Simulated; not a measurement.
YN:
```yaml
crystal:
  lattice:
    - [0.00000, 2.44791, 2.44791]
    - [2.44791, 0.00000, 2.44791]
    - [2.44791, 2.44791, 0.00000]
  atoms:
    - { symbol: N, position: [0.00000, 0.00000, 0.00000] }
    - { symbol: Y, position: [0.50000, 0.50000, 0.50000] }
```

Relaxed with r²SCAN.

Give charges and volumes of the independent atoms from Bader basins, with the unnamed program at the r²SCAN level (PAW).



| atom | Bader charge (e) | Bader volume (Å³) |
|---|---|---|
| N1 | -1.97 | 16.4 |
| Y2 | +1.97 | 13.0 |

Space group Fm-3m (rock salt). The r²SCAN relaxation kept the symmetry of its start. No spin polarisation was allowed.

Potentials: the later of the program's two PAW sets.
